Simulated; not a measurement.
Input file for the unnamed code:

Unnamed-code input:
```yaml
crystal:
  lattice:
    - [-2.9500101115, 2.9500101115, 4.0804517913]
    - [2.9500101115, -2.9500101115, 4.0804517913]
    - [2.9500101115, 2.9500101115, -4.0804517913]
  atoms:
    - { symbol: Cs, position: [0.0, 0.0, 0.0] }
    - { symbol: Li, position: [0.75, 0.25, 0.5] }
    - { symbol: W, position: [0.5, 0.5, 0.0] }
    - { symbol: O, position: [0.6093323904, 0.4487154578, 0.309641935] }
    - { symbol: O, position: [0.5512845422, 0.8609264771, 0.1606169326] }
    - { symbol: O, position: [0.1390735229, 0.2996904555, 0.690358065] }
    - { symbol: O, position: [0.7003095445, 0.3906676096, 0.8393830674] }
kpoints:
  mp_grid: { grid: [7, 7, 7] }
basis: { xc_grid: 2 }
hamiltonian:
  xc: pbesol
  pseudopotentials: { kind: paw }
scf:
  occupations: { method: gaussian, width: 0.01 }
relax:
  f_tol: 0.002
  max_steps: 60
  cell: { stress_tol: 0.008 }
output: { eigenvalues: true }
```

Output (shortened):

```
Relaxation: its limit of steps is 60 (relax.max_steps)
Pseudopotentials: kind: paw
Pseudopotential: Cs, paw, valence charge 9
Pseudopotential: Li, paw, valence charge 3
Pseudopotential: W, paw, valence charge 14
Pseudopotential: O, paw, valence charge 6
Functional definition: PBEsol
Crystal: 7 atoms, lattice volume = 142.042 Å³
Basis set: ecut = 420 eV, 2725 PW (Γ), exchange–correlation on 80×80×80 points (8 copies of the dense FFT grid, shifted against one another)
Bands: 32, of which v1, the nominal top of the filled ones, is band 25 counted from 1 (24 counted from 0)
Symmetry: 4 space group operations
Space group: I-4 (ITA 82), of the structure as read, at distance tolerance 5.2e-5 Å
k-points: 52 of 343 (time reversal used)
PAW frozen core: Cs, regenerated for the run's functional, and the local potential with it
PAW frozen core: W, regenerated for the run's functional, and the local potential with it
PAW frozen core: O, regenerated for the run's functional, and the local potential with it
Initial wavefunctions: pseudopotential atomic-orbital guess
Eigensolver: davidson
Functional: x = pbesol(κ = 0.804, μ = 0.12345679012345678), c = pbesol(β = 0.046)
SCF iter   1: F=—  HF=-18294.511006 eV  |F-HF|=—  |Δ(HF+E_count)|=         —  Δρ=1.18e-2  dr2=1.91e-1  ethr=1.77e-3  ⟨swp⟩=6.4  Hψ=7704  notcnv=0
all-band conjugate gradients solve this SCF's bands
preconditioner: auto → Resta (q_TF=auto, 2.293 Å⁻¹)
SCF iter   2: F=—  HF=-18294.482223 eV  |F-HF|=—  |Δ(HF+E_count)|=   2.88e-2  Δρ=5.55e-3  dr2=4.76e-2  ethr=3.82e-4  ⟨swp⟩=2.0  Hψ=3313  notcnv=0  defer=52
SCF iter   3: F=—  HF=-18294.472940 eV  |F-HF|=—  |Δ(HF+E_count)|=   9.28e-3  Δρ=7.78e-4  dr2=7.22e-4  ethr=9.53e-5  ⟨swp⟩=2.0  Hψ=2543  notcnv=0  defer=52
SCF iter   4: F=—  HF=-18294.473504 eV  |F-HF|=—  |Δ(HF+E_count)|=   5.64e-4  Δρ=1.72e-4  dr2=4.77e-5  ethr=1.44e-6  ⟨swp⟩=2.9  Hψ=3221  notcnv=0  defer=52
SCF iter   5: F=—  HF=-18294.473602 eV  |F-HF|=—  |Δ(HF+E_count)|=   9.83e-5  Δρ=5.00e-5  dr2=6.34e-6  ethr=9.55e-8  ⟨swp⟩=2.0  Hψ=2720  notcnv=0  defer=52
SCF iter   6: F=—  HF=-18294.473610 eV  |F-HF|=—  |Δ(HF+E_count)|=   7.68e-6  Δρ=1.39e-5  dr2=6.27e-7  ethr=1.27e-8  ⟨swp⟩=2.0  Hψ=2480  notcnv=0  defer=52
SCF iter   7: F=-18294.473613 eV  HF=-18294.473612 eV  |F-HF|=1.32e-7  |Δ(HF+E_count)|=   2.42e-6  Δρ=3.32e-6  dr2=4.69e-8  ethr=2.00e-10  ⟨swp⟩=10.6  Hψ=8368  notcnv=0
SCF 1 converged in 7 iterations: F = -18294.473613 eV  dr2 = 4.69e-8
relax step   1: F+E_penalty+E_count = -18294.47361251 eV  Δ(F+E_penalty+E_count) = +0.000e0 eV  max|allowed force component| = 3.720e-4 eV/Å  Δτ_max = 0.0000 Å  P = -0.003 GPa  Ω = 142.042 Å³  (7 SCF iters, dr2 threshold 1.00e-7 eV, accepted)
density extrapolation: transplant  |δρ|_rms = 3.751e-2 e/Å³  SAD shift = 2.232e-4 e/Å³
Crystal: 7 atoms, lattice volume = 142.029 Å³
Initial density: handed on by an earlier stage of this run
Initial wavefunctions: those handed on with the density
iter 1 solved again at ethr=6.16e-10 eV; its pass at ethr=3.10e-3 eV (dr2=3.08e-7 eV) is discarded
SCF iter   1: F=—  HF=-18294.473660 eV  |F-HF|=—  |Δ(HF+E_count)|=         —  Δρ=1.31e-5  dr2=2.86e-7  ethr=6.16e-10  ⟨swp⟩=3.0  Hψ=7718  notcnv=0
preconditioner: auto → Resta (q_TF=auto, 2.293 Å⁻¹)
SCF iter   2: F=—  HF=-18294.473642 eV  |F-HF|=—  |Δ(HF+E_count)|=   1.83e-5  Δρ=8.14e-6  dr2=9.35e-8  ethr=5.73e-10  ⟨swp⟩=2.0  Hψ=2895  notcnv=0
SCF iter   3: F=—  HF=-18294.473642 eV  |F-HF|=—  |Δ(HF+E_count)|=   4.97e-8  Δρ=4.24e-6  dr2=4.56e-8  ethr=1.87e-10  ⟨swp⟩=2.1  Hψ=2206  notcnv=0
SCF iter   4: F=—  HF=-18294.473642 eV  |F-HF|=—  |Δ(HF+E_count)|=   4.74e-8  Δρ=9.80e-7  dr2=2.63e-9  ethr=9.11e-11  ⟨swp⟩=2.0  Hψ=2397  notcnv=0
SCF iter   5: F=-18294.473642 eV  HF=-18294.473642 eV  |F-HF|=3.75e-10  |Δ(HF+E_count)|=   6.82e-9  Δρ=2.60e-7  dr2=1.57e-10  ethr=1.00e-12  ⟨swp⟩=4.0  Hψ=7042  notcnv=0
SCF 2 converged in 5 iterations: F = -18294.473642 eV  dr2 = 1.57e-10
relax step   2: F+E_penalty+E_count = -18294.47364190 eV  Δ(F+E_penalty+E_count) = -2.939e-5 eV  max|allowed force component| = 5.208e-4 eV/Å  Δτ_max = 0.0001 Å  P = -0.001 GPa  Ω = 142.029 Å³  energy of the carried Pulay correction = +2.838e-5 eV  (5 SCF iters, dr2 threshold 1.91e-10 eV, accepted)
Crystal: 7 atoms, lattice volume = 142.029 Å³
Initial wavefunctions: pseudopotential atomic-orbital guess (no wavefunctions were taken with the density)
iter 1 solved again at ethr=1.14e-7 eV; its pass at ethr=3.10e-3 eV (dr2=5.71e-5 eV) is discarded
SCF iter   1: F=—  HF=-18294.473612 eV  |F-HF|=—  |Δ(HF+E_count)|=         —  Δρ=1.82e-5  dr2=1.06e-8  ethr=1.14e-7  ⟨swp⟩=3.9  Hψ=12441  notcnv=0
preconditioner: auto → Resta (q_TF=auto, 2.293 Å⁻¹)
SCF iter   2: F=—  HF=-18294.473618 eV  |F-HF|=—  |Δ(HF+E_count)|=   5.35e-6  Δρ=9.21e-6  dr2=2.85e-9  ethr=2.12e-11  ⟨swp⟩=3.3  Hψ=3984  notcnv=0
SCF iter   3: F=—  HF=-18294.473626 eV  |F-HF|=—  |Δ(HF+E_count)|=   8.53e-6  Δρ=1.43e-6  dr2=6.84e-10  ethr=5.71e-12  ⟨swp⟩=2.0  Hψ=2912  notcnv=0
SCF iter   4: F=—  HF=-18294.473626 eV  |F-HF|=—  |Δ(HF+E_count)|=   1.58e-7  Δρ=4.02e-7  dr2=1.93e-10  ethr=1.37e-12  ⟨swp⟩=2.0  Hψ=2631  notcnv=0
SCF iter   5: F=—  HF=-18294.473626 eV  |F-HF|=—  |Δ(HF+E_count)|=   5.68e-9  Δρ=9.08e-8  dr2=1.15e-11  ethr=1.00e-12  ⟨swp⟩=1.6  Hψ=1700  notcnv=0
SCF iter   6: F=—  HF=-18294.473626 eV  |F-HF|=—  |Δ(HF+E_count)|=  1.31e-10  Δρ=2.39e-8  dr2=2.21e-12  ethr=1.00e-12  ⟨swp⟩=1.0  Hψ=1666  notcnv=0
SCF iter   7: F=-18294.473626 eV  HF=-18294.473626 eV  |F-HF|=1.46e-11  |Δ(HF+E_count)|=  7.28e-12  Δρ=1.58e-8  dr2=3.18e-13  ethr=1.00e-12  ⟨swp⟩=5.0  Hψ=6567  notcnv=0
SCF 3 converged in 7 iterations: F = -18294.473626 eV  dr2 = 3.18e-13
relax step   3: F+E_penalty+E_count = -18294.47362636 eV  Δ(F+E_penalty+E_count) = +1.554e-5 eV  max|allowed force component| = 5.194e-4 eV/Å  Δτ_max = 0.0000 Å  P = -0.001 GPa  Ω = 142.029 Å³  stress off target by 4.25e-3 GPa  SCF on the basis re-selected at this cell (its energy is not comparable with the rows above)  (7 SCF iters)
basis re-selected at this cell: Δ(F+E_penalty+E_count) = +1.554e-5 eV, ΔP =  0.000 GPa vs the last step
the relaxation is at rest under the 4 symmetry operations that the run kept from its start: a minimum is not shown …
SCF converged after 7 iterations
Free energy (F): -18294.473626 eV
Harris-Foulkes:  -18294.473626 eV  (|F-HF|=1.46e-11)
Internal energy: -18294.473626 eV  (E = F + TS)
E sigma→0 (E₀):  -18294.473626 eV
Fermi energy:    4.769146 eV
--- Per-component energies (eV) ---
  E_band       = -570.942727
  E_kinetic    = 1309.149702
  E_local      = -4401.262561  (includes V_loc(G=0)·N_el)
  E_nonlocal   = 193.915545
  E_hartree    = 1689.168540
  E_xc         = -737.656127
  E_vxc        = -748.999772  (∫ρ·V_xc dr)
  E_paw        = -14047.782424  (= ΣΔE_a)
  E_vpaw       = -302.092429  (= ΣTr[D̂ρ^β])
  E_aug_tail   = 0.009699  (compensation charges beyond the density's cutoff)
  E_ewald      = -2300.523104
  E_core_change = 0.507104  (= ΣΔE_core)
  E_smearing   =  0.000000  (= −TS)
  E_closure    =  0.000000  (closes the sum)
  Σ components = -18294.473626   (vs F -18294.473626, Δ=0.00e0)
  [band-id]    e_kinetic+e_local+e_nonlocal+2·e_hartree+e_vxc+e_vpaw+e_augmentation_tail = -570.942735   (vs E_band -570.942727, Δ=-8.32e-6)
--- Forces (eV/Å), atoms counted from 1 ---
  atom   1  Cs     0.00000000     0.00000000     0.00000000
  atom   2  Li     0.00000000     0.00000000     0.00000000
  atom   3  W      0.00000000     0.00000000     0.00000000
  atom   4  O      0.00019155    -0.00006018    -0.00051943
  atom   5  O     -0.00006018    -0.00019155     0.00051943
  atom   6  O     -0.00019155     0.00006018    -0.00051943
  atom   7  O      0.00006018     0.00019155     0.00051943
  max |Σ_I F_I| component: 9.19e-17 eV/Å
--- Stress (GPa, compression-positive) ---
        0.000331      -0.000003       0.000000
        0.000003       0.000331       0.000000
        0.000000       0.000000      -0.004252
  P = ⅓ Tr σ = -0.0012 GPa (-0.012 kbar)
  The stress holds the Pulay correction. Without it, at fixed plane waves, as pw.x and ABINIT print it: P = -0.3618 GPa
  The stress includes an estimate of the error left by incomplete SCF convergence (largest component 0.0000 GPa).
--- Band table (eV; the first three rows and the last of 52) ---
  k-point 0: bands = ["-70.3958", "-38.6286", "-34.9138", "-34.9138", "-34.9131", "-16.3643", "-13.7382", "-13.0874", "-13.0874", "-13.0527", "-3.2568", "-3.2568", "-3.2490", "-0.6956", "-0.6375", "-0.5077", "-0.5077", "-0.4282", "-0.2758", "1.1267", "1.1267", "1.2652", "2.2225", "2.3466", "2.3466", "7.1917", "7.6934", "7.8364", "9.2105", "9.2105", "9.3702", "10.3681"]
  k-point 1: bands = ["-70.3958", "-38.6286", "-34.9138", "-34.9138", "-34.9131", "-16.3596", "-13.7341", "-13.1008", "-13.0862", "-13.0519", "-3.2852", "-3.2650", "-3.2294", "-0.7405", "-0.6053", "-0.5850", "-0.5386", "-0.4731", "-0.1399", "1.0490", "1.2646", "1.3744", "2.1975", "2.2559", "2.3249", "7.4553", "7.7605", "7.8658", "9.1135", "9.2857", "9.3612", "10.4197"]
  k-point 2: bands = ["-70.3958", "-38.6287", "-34.9139", "-34.9138", "-34.9132", "-16.3502", "-13.7160", "-13.1378", "-13.0836", "-13.0505", "-3.3145", "-3.2838", "-3.2364", "-0.8670", "-0.6731", "-0.5874", "-0.5042", "-0.4916", "0.0147", "0.9885", "1.5432", "1.5807", "2.0614", "2.1312", "2.2614", "7.6262", "7.9015", "8.3258", "9.0420", "9.1901", "9.4341", "10.6363"]
  k-point 51: bands = ["-70.3958", "-38.6287", "-34.9139", "-34.9139", "-34.9132", "-16.3384", "-13.6563", "-13.1862", "-13.0862", "-13.0812", "-3.3268", "-3.2839", "-3.2514", "-0.9429", "-0.8726", "-0.7512", "-0.5668", "-0.3967", "0.2040", "1.3733", "1.6715", "1.7897", "1.9505", "2.0806", "2.0880", "7.5400", "7.8810", "8.9357", "9.1457", "9.2530", "9.3026", "10.3596"]
  band table: 32 of 32 bands, residual norms ≤ 1.0e-3 eV
--- Relaxed structure (2 steps of the walk, 2 accepted, 1 SCFs on fresh bases) ---
  F+E_penalty+E_count = -18294.47362636 eV   max|allowed force component| = 5.194e-4 eV/Å   (the final SCF, on the basis selected at the relaxed cell)
to start a new deck from the relaxed geometry:
  cell:  # Å, volume = 142.0288 Å³
    - [-2.950080229990027, 2.950080229990027, 4.07989352777132]
    - [2.950080229990027, -2.950080229990027, 4.07989352777132]
    - [2.950080229990027, 2.950080229990027, -4.07989352777132]
  atoms:
    - { symbol: Cs, position: [0.0, 0.0, 0.0] }
    - { symbol: Li, position: [0.75, 0.25, 0.49999999999999994] }
    - { symbol: W, position: [0.5000000000000001, 0.5000000000000001, 0.0] }
    - { symbol: O, position: [0.6093120970604293, 0.4487185004479737, 0.30965033169226674] }
    - { symbol: O, position: [0.5512814995520263, 0.8609318312442931, 0.1605935966124557] }
    - { symbol: O, position: [0.13906816875570707, 0.2996617653681628, 0.6903496683077335] }
    - { symbol: O, position: [0.7003382346318374, 0.39068790293957056, 0.8394064033875445] }
```

Cost: very roughly 90 core-seconds on shared cores.

The workflow started from a Materials Project entry (that database holds measured and hypothetical structures alike); the Crystallography Open Database copy checked does not list it. Whether it is the stable phase at ambient conditions was not checked. The cell was relaxed with PBEsol under the symmetry of its start; whether a distortion lowers the energy is not shown. No spin polarisation was allowed. No Hubbard U is applied. Scalar-relativistic: spin–orbit coupling is off unless named, which matters more the heavier the elements.

Potentials: the later of the program's two PAW sets.

The unnamed code is a plane-wave DFT program.
